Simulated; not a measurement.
Given:

TiB2:
```cif
data_B2Ti
_chemical_formula_sum 'Ti1 B2'
_space_group_name_H-M_alt 'P 1'
_space_group_IT_number 1
_cell_length_a 3.75709
_cell_length_b 3.75709
_cell_length_c 3.75709
_cell_angle_alpha 129.545
_cell_angle_beta 129.545
_cell_angle_gamma 74.134
loop_
_space_group_symop_operation_xyz
  'x, y, z'
loop_
_atom_site_label
_atom_site_type_symbol
_atom_site_fract_x
_atom_site_fract_y
_atom_site_fract_z
_atom_site_occupancy
Ti1 Ti 0.00000 0.00000 0.00000 1
B1 B 0.36884 0.36884 0.00000 1
B2 B 0.63116 0.63116 0.00000 1
```

This is the PBE-relaxed structure.

Problem. All from PBE (plane waves, PAW), unless another level is named. Predict the electronic character.

Solution. metallic (no gap).

Problem. And the formation energy from the elements (no fitted shifts)?

Solution. 0.14 eV/atom.

Problem. Predict the density of states at the Fermi level.

Solution. 0.43 states/eV per atom (mean over ±0.08 eV).

Space group I4/mmm (MoSi2 or CaC2 type). A made-up cell: these elements were put on the sites of a structure type; neither database checked (COD, Materials Project) lists it. It is not the phase usual at ambient conditions (space group No. 191). The PBE relaxation kept the symmetry of its start; its stability against distortions is not shown here. No spin polarisation was allowed. The references are the lowest solids computed at this level, not always the standard phases.

Potentials: the earlier of the program's two PAW sets.
